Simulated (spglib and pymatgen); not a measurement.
Space group I4/mmm (No. 139); a = 4.3665 Å, b = 4.3665 Å, c = 10.9680 Å, α = 90.00°, β = 90.00°, γ = 90.00°

```json
[
 {"atom": "La", "site": "2a", "symmetry": "4/mmm", "x": "0.0000", "y": "0.0000", "z": "0.0000"},
 {"atom": "Ag", "site": "4d", "symmetry": "-4m2", "x": "0.0000", "y": "0.5000", "z": "0.2500"},
 {"atom": "Ge", "site": "4e", "symmetry": "4mm", "x": "0.0000", "y": "0.0000", "z": "0.3881"}
]
```

Task: How many optical modes are there at Γ, of which symmetry, and which show in IR and Raman spectra?

Result: Point group 4/mmm, 5 atoms in the primitive cell, 15 modes. Γ = A1g + B1g + 2Eg + 3A2u + 3Eu. Acoustic: A2u + Eu. IR active: 2A2u + 2Eu. Raman active: A1g + B1g + 2Eg. Silent: none. (Labels as in phonopy's character tables, standard setting.)

Task: Can this crystal be polar, piezoelectric or chiral, and how many independent tensor components has it?

Result: 
| Quantity | Result |
|---|---|
| Point group | 4/mmm |
| Centre of inversion | yes |
| Chiral (Sohncke) group | no |
| Spontaneous polarisation | forbidden |
| Dielectric tensor | 2 independent; non-zero ε11, ε22, ε33 |
| Piezoelectric tensor | all zero |
| Elastic tensor | 6 independent; non-zero C11, C12, C13, C22, C23, C33, C44, C55, C66 |

(Cartesian frame: a along x, b in the xy plane; Voigt indices.)

The structure is the DFT-relaxed one (GGA, GGA+U or r2SCAN) of Materials Project entry mp-1207066. (spglib and pymatgen; tolerance 0.01 Å.)
